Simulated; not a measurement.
## AlB2-type AcPb2

Method: PBE, scalar-relativistic; no spin polarisation; PAW, 600 eV, 8×8×8 k-mesh, Gaussian smearing of 0.05 eV. The datasets are the program's generated set soft_2.

```
Ac Pb
1.0
     5.30704    0.00000    0.00000
    -2.65352    4.59603    0.00000
     0.00000    0.00000    4.45342
Ac Pb
1 2
Direct
  0.00000 0.00000 0.00000
  0.33333 0.66667 0.50000
  0.66667 0.33333 0.50000
```

The start was a prototype's sites filled with these elements, not a measured cell.

The cell above was scaled in volume, and shape and atoms were relaxed at each volume within its symmetry. Energies are counted from the cell above.

| V (Å³/atom) | ΔE (meV/atom) | P from the stress (GPa) |
| --- | --- | --- |
| 34.217 | 14.61 | 2.43 |
| 34.760 | 7.63 | 1.71 |
| 35.484 | 1.86 | 0.81 |
| 36.208 | 0.00 | -0.02 |
| 36.932 | 1.72 | -0.74 |
| 37.657 | 6.65 | -1.41 |
| 38.743 | 19.32 | -2.28 |
| 39.829 | 37.47 | -3.03 |

Question: Do the energies and the pressures agree? Compare −ΔE/ΔV between neighbouring points (1 meV/Å³ = 0.1602 GPa) with the mean of their pressures.

Answer: 
```json
{"interval (Å³/atom)": "34.22 to 34.76", "−ΔE/ΔV (GPa)": "2.1", "mean P (GPa)": "2.1"}
{"interval (Å³/atom)": "34.76 to 35.48", "−ΔE/ΔV (GPa)": "1.3", "mean P (GPa)": "1.3"}
{"interval (Å³/atom)": "35.48 to 36.21", "−ΔE/ΔV (GPa)": "0.4", "mean P (GPa)": "0.4"}
{"interval (Å³/atom)": "36.21 to 36.93", "−ΔE/ΔV (GPa)": "-0.4", "mean P (GPa)": "-0.4"}
{"interval (Å³/atom)": "36.93 to 37.66", "−ΔE/ΔV (GPa)": "-1.1", "mean P (GPa)": "-1.1"}
{"interval (Å³/atom)": "37.66 to 38.74", "−ΔE/ΔV (GPa)": "-1.9", "mean P (GPa)": "-1.8"}
{"interval (Å³/atom)": "38.74 to 39.83", "−ΔE/ΔV (GPa)": "-2.7", "mean P (GPa)": "-2.7"}
```
They differ by 0.02 GPa at most.

Question: What do the two routes give for V0, B0 and B0′?

Answer: A third-order Birch–Murnaghan fit of the energies: V0 = 36.21 Å³/atom, B0 = 39 GPa, B0′ = 4.1. A polynomial of P in ln V, with B = −dP/d ln V at P = 0: V0 = 36.20 Å³/atom, B0 = 39 GPa, B0′ = 4.0.

B0·V0 = 38.9 GPa × 36.21 Å³ = 8.80 eV/atom sets the scale: near the minimum ΔE ≈ ½ B0 V0 x², with x = V/V0 − 1, and a pressure of 0.4 GPa squeezes the volume by about 1 %. At the ends of the curve: x = −5.5 % predicts 13.3 meV/atom and the run gives 14.6; x = +10.0 % predicts 44.0 meV/atom and the run gives 37.5. The lopsidedness is anharmonic: atoms resist being pushed together more than being pulled apart.

Spin–orbit coupling, which matters for such heavy elements, is left out. The run is a metal.

Wall times with 3 atoms in the input, where recorded: PBE fixed-volume relaxation (7 runs), 23 to 30 s each; PBE single point, 58 s. They ran on 2 threads (processor not recorded). The times give a sense of scale, and aren't a controlled comparison. The program was a development build.
